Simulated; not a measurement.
With r²SCAN in a plane-wave PAW code, CoW in the rock salt structure (Fm-3m) relaxes to a = 4.836 Å. Co has 6 nearest neighbours from 2.42 Å (octahedral). Its formation energy from the elements is 1037 meV/atom, with no fitted shifts.

Electronic character: metallic (no gap). The magnetic state found is ferromagnetic. The net moment is 0.07 μB per atom.

The bulk modulus is 2500 kbar. Bader charges are Co -0.76, W +0.76 e.

The start of the workflow was typed in or built on a structure type; neither database checked (COD, Materials Project) lists it. Whether it is the stable phase at ambient conditions was not checked. The cell was relaxed with r²SCAN under the symmetry of its start; its stability against distortions is not shown here. The final state is ferromagnetic, the only order run, not a proven ground state. Its formation energy is positive at this level, so the cell may be metastable or incomplete. Other orbital occupations within this spin state were not tried. For itinerant 3d metals, meta-GGAs of the SCAN family and hybrids are commonly reported to give too large moments. The references are the lowest solids computed at this level, not always the standard phases. Spin–orbit coupling is left out wherever it is not named.

Potentials: the later of the program's two PAW sets.
